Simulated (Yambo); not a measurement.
Yambo run on K2Se (anti-fluorite, space group Fm-3m, No. 225). The wavefunctions are PBE (stringent potentials; pw.x of Quantum ESPRESSO, ONCV potentials, no spin-orbit coupling) ones on a 2×2×2 mesh (21 occupied bands); a = b = c = 5.3801 Å, α = β = γ = 60.00°.

Yambo input:

```
rim_cut
HF_and_locXC
RandQpts= 1000000
RandGvec= 1 Ry
EXXRLvcs= 104 Ry
VXCRLvcs= 416 Ry
% QPkrange
 1 | 1 | 21 | 22 |
 2 | 2 | 21 | 22 |
 3 | 3 | 21 | 22 |
%
```

k points by index: 1 = Γ, 2 = L, 3 = X.

The o-*.hf file then holds:

```
#    K-point    Band    Eo [eV]    Ehf [eV]    Vxc [eV]    Vnlxc [eV]
#
    1    21    -0.156720    -3.137943    -12.24129    -15.22251
    1    22    2.220451    5.513444    -6.560009    -3.267016
    2    21    -0.043257    -3.043563    -12.52673    -15.52704
    2    22    4.626517    8.489340    -7.455953    -3.593131
    3    21    0.000000    -3.025190    -12.61047    -15.63566
    3    22    3.393517    6.636280    -5.748803    -2.506039
```
Exchange alone, without screening.

Geometry relaxed with PBEsol.
